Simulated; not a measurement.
ZrFe₂: input and output

The input, for the program (plane waves, PAW):

```yaml
crystal:
  lattice:
    - [0.0, 3.529845, 3.529845]
    - [3.529845, 0.0, 3.529845]
    - [3.529845, 3.529845, 0.0]
  atoms:
    - { symbol: Zr, position: [0.0, 0.0, 0.0] }
    - { symbol: Zr, position: [0.25, 0.25, 0.25] }
    - { symbol: Fe, position: [0.625, 0.625, 0.625] }
    - { symbol: Fe, position: [0.125, 0.625, 0.625] }
    - { symbol: Fe, position: [0.625, 0.625, 0.125] }
    - { symbol: Fe, position: [0.625, 0.125, 0.625] }
  symmetry: { tolerance: 0.0003 }
kpoints:
  mp_grid: { grid: [8, 8, 8], shift: [0, 0, 0] }
  band_path:
    path:
      - [0.0, 0.0, 0.0]
      - [0.5, 0.0, 0.5]
      - [0.625, 0.25, 0.625]
      - [0.375, 0.375, 0.75]
      - [0.0, 0.0, 0.0]
      - [0.5, 0.5, 0.5]
      - [0.5, 0.25, 0.75]
      - [0.5, 0.0, 0.5]
    npoints: 8
magnetization:
  spin_polarized: false
scf:
  occupations: { method: fermi_dirac, width: 0.1186 }
  lower_state_search: "off"
  max_iter: 200
hamiltonian:
  pseudopotentials: { kind: paw }
  xc: r2scan
basis:
  ecutwfc: 500
  fft_grid_basis: typed
output:
  forces: true
  stress: true
  eigenvalues: true
  bader: true
  populations: true
  elf: true
  write_potential: true
  volumetric_format: npy
  dos:
    e_range: [-12, 8]
    de: 0.05
    projected: { site_lists: { Fe: [Fe], Zr: [Zr] } }
checkpoint:
  read: saved_state
```

The saved state is an earlier solution for the same cell, perhaps on another mesh. 

Parts of the output:

```
band count auto-derived: 54 (N_el = 88.0; filled up to band 44; 53 by the electrons, moments and atoms)
Pseudopotentials: kind: paw
Pseudopotential: Zr, paw, valence charge 12, recommended cutoff 500 eV (meta_gga), Zr.paw
Pseudopotential: Fe, paw, valence charge 16, recommended cutoff 500 eV (meta_gga), Fe.paw
Functional definition: r2SCAN
  exchange = r2scan_x(k0 = k0, k1 = k1, a1 = a1)
  correlation = r2scan_c
Crystal: 6 atoms, lattice volume = 87.962 Å³
Basis set: ecut = 500 eV, 2229 PW (Γ), exchange–correlation on 160×160×160 points (64 copies of the dense FFT grid, shifted against one another)
Bands: 54, of which v1, the nominal top of the filled ones, is band 44 counted from 1 (43 counted from 0)
Symmetry: 48 space group operations
Space group: Fd-3m (ITA 227), of the structure as read, at distance tolerance 1.3e-3 Å
k-points: 29 of 512
Initial density: read from a saved state, or passed on in memory by an earlier SCF of this step, an earlier step, the calling program or the single point that the run made first
Functional: x = r2scan, c = r2scan; τ floored in thin density (d = 2e-4 eV/Å³)
SCF iter   1: F=-26332.2411 eV  Δρ=3.71e-3  dr2=2.50e-3  dr2_τ=6.29e-3
SCF iter   2: F=-26332.2374 eV  Δρ=3.01e-3  dr2=6.10e-3  dr2_τ=5.88e-4  recentre
SCF iter   3: F=-26332.2422 eV  Δρ=2.37e-3  dr2=1.01e-3  dr2_τ=7.02e-4
SCF iter   4: F=-26332.2428 eV  Δρ=7.57e-4  dr2=8.82e-5  dr2_τ=9.16e-5
SCF iter   5: F=-26332.2429 eV  Δρ=1.32e-4  dr2=5.52e-6  dr2_τ=1.14e-6
SCF iter   6: F=-26332.2429 eV  Δρ=3.83e-5  dr2=5.60e-7  dr2_τ=3.52e-8
SCF iter   7: F=-26332.2429 eV  Δρ=2.03e-5  dr2=4.32e-7  dr2_τ=5.52e-9
SCF iter   8: F=-26332.2429 eV  Δρ=6.70e-6  dr2=5.05e-8  dr2_τ=6.11e-10
Free energy (F): -26332.2429 eV
Harris-Foulkes:  -26332.2429 eV  (|F-HF|=4.42e-8)
Internal energy: -26331.7657 eV  (E = F + TS)
E sigma→0 (E₀):  -26332.0043 eV
Entropy (-TS):   -0.4772 eV (-79.537 meV/atom)
Fermi energy:    16.8536 eV
--- Stress (GPa, compression-positive) ---
      -14.2609       0.0000       0.0000
        0.0000     -14.2609       0.0000
        0.0000       0.0000     -14.2609
  P = ⅓ Tr σ = -14.2609 GPa (-142.609 kbar)
--- Bader charges: 6 sites ---
  site symbol  charge [e]  shift [e]
     0     Zr      1.4257     0.0000
     1     Zr      1.4257     0.0000
     2     Fe     -0.7129     0.0000
     3     Fe     -0.7128     0.0000
     4     Fe     -0.7128     0.0000
     5     Fe     -0.7128     0.0000
```

Origin: a known structure type with other elements, at an estimated volume, so it need not be a known compound. Caveats: no spin polarisation, so a magnetic state may lie lower.

Timing: the run behind this (6 atoms in its input) took 43 s on one thread (processor not recorded). The program was a development build.
